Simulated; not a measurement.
InHO2:
```cif
data_H2In2O4
_chemical_formula_sum 'In2 H2 O4'
_space_group_name_H-M_alt 'P 1'
_space_group_IT_number 1
_cell_length_a 4.52066
_cell_length_b 5.28231
_cell_length_c 3.28791
_cell_angle_alpha 90.000
_cell_angle_beta 90.000
_cell_angle_gamma 90.000
loop_
_space_group_symop_operation_xyz
  'x, y, z'
loop_
_atom_site_label
_atom_site_type_symbol
_atom_site_fract_x
_atom_site_fract_y
_atom_site_fract_z
_atom_site_occupancy
In1 In 0.50000 0.50000 0.50000 1
In2 In 0.00000 0.00000 0.00000 1
H1 H 0.50000 0.00000 0.50000 1
H2 H 0.00000 0.50000 0.00000 1
O1 O 0.27896 0.86895 0.50000 1
O2 O 0.72104 0.13105 0.50000 1
O3 O 0.77896 0.63105 0.00000 1
O4 O 0.22104 0.36895 0.00000 1
```

Relaxed with PBEsol.

**Question.** Which orbitals make up the states near the band edges in plane-wave PAW PBEsol?

**Answer.** Top 1 eV of the valence band: O 2p 94 %. Bottom 1 eV of the conduction band: In 5s 46 %, O 2s 26 %, O 2p 17 %, In 5p 6 %. Projections are on Löwdin-orthogonalised atomic valence shells; empty p or d shells of many metals are not among them.

**Question.** Tabulate the density of states.

**Answer.** States/eV per cell of 8 atoms, in 0.25 eV bins, energy from the valence-band maximum.

```tsv
E (eV)	total	O 2p	In 5s	In 5p
-7.85	0.00	0.00	0.00	0.00
-7.60	0.00	0.00	0.00	0.00
-7.35	0.00	0.00	0.00	0.00
-7.10	0.00	0.00	0.00	0.00
-6.85	0.00	0.00	0.00	0.00
-6.60	0.00	0.00	0.00	0.00
-6.35	0.00	0.00	0.00	0.00
-6.10	0.03	0.02	0.01	0.00
-5.85	1.15	0.73	0.19	0.03
-5.60	4.62	3.05	0.51	0.27
-5.35	7.09	4.73	0.61	0.48
-5.10	2.45	1.64	0.20	0.16
-4.85	3.20	2.12	0.59	0.11
-4.60	3.54	2.34	0.65	0.10
-4.35	2.80	1.84	0.49	0.07
-4.10	1.84	1.23	0.32	0.04
-3.85	1.62	1.10	0.25	0.06
-3.60	1.56	1.09	0.18	0.10
-3.35	2.03	1.49	0.14	0.23
-3.10	3.52	2.69	0.11	0.50
-2.85	3.26	2.56	0.07	0.47
-2.60	3.53	2.84	0.07	0.49
-2.35	3.71	3.04	0.07	0.46
-2.10	4.41	3.70	0.07	0.50
-1.85	4.54	3.85	0.05	0.47
-1.60	4.05	3.48	0.04	0.36
-1.35	3.50	3.06	0.02	0.26
-1.10	4.28	3.80	0.02	0.26
-0.85	5.39	4.91	0.02	0.23
-0.60	6.25	5.83	0.01	0.15
-0.35	9.60	9.21	0.00	0.05
-0.10	8.03	7.70	0.00	0.02
0.15	0.00	0.00	0.00	0.00
0.40	0.00	0.00	0.00	0.00
0.65	0.00	0.00	0.00	0.00
0.90	0.00	0.00	0.00	0.00
1.15	0.00	0.00	0.00	0.00
1.40	0.00	0.00	0.00	0.00
1.65	0.00	0.00	0.00	0.00
1.90	0.00	0.00	0.00	0.00
2.15	0.01	0.00	0.00	0.00
2.40	0.05	0.01	0.02	0.00
2.65	0.08	0.01	0.04	0.00
2.90	0.11	0.02	0.05	0.01
3.15	0.15	0.03	0.06	0.01
3.40	0.19	0.05	0.08	0.02
3.65	0.24	0.06	0.09	0.03
3.90	0.30	0.08	0.11	0.04
4.15	0.37	0.11	0.14	0.05
4.40	0.46	0.13	0.17	0.07
4.65	0.57	0.17	0.21	0.08
4.90	0.64	0.19	0.24	0.09
5.15	0.80	0.24	0.31	0.12
5.40	1.00	0.30	0.41	0.14
5.65	1.39	0.41	0.60	0.18
5.90	2.04	0.59	0.95	0.25
6.15	2.64	0.74	1.30	0.31
6.40	1.69	0.50	0.86	0.17
6.65	1.77	0.51	0.90	0.20
```

Space group Pnnm. The first step of the workflow began from a Materials Project structure, measured or hypothetical; the Crystallography Open Database copy checked does not list it. COD files the formula under space group No. 31, so this cell is another polymorph or a model. Whether it is the stable phase at ambient conditions was not checked. The PBEsol relaxation kept the symmetry of its start; its stability against distortions is not shown here. Spin–orbit coupling is left out wherever it is not named.

Potentials: the later of the program's two PAW sets.
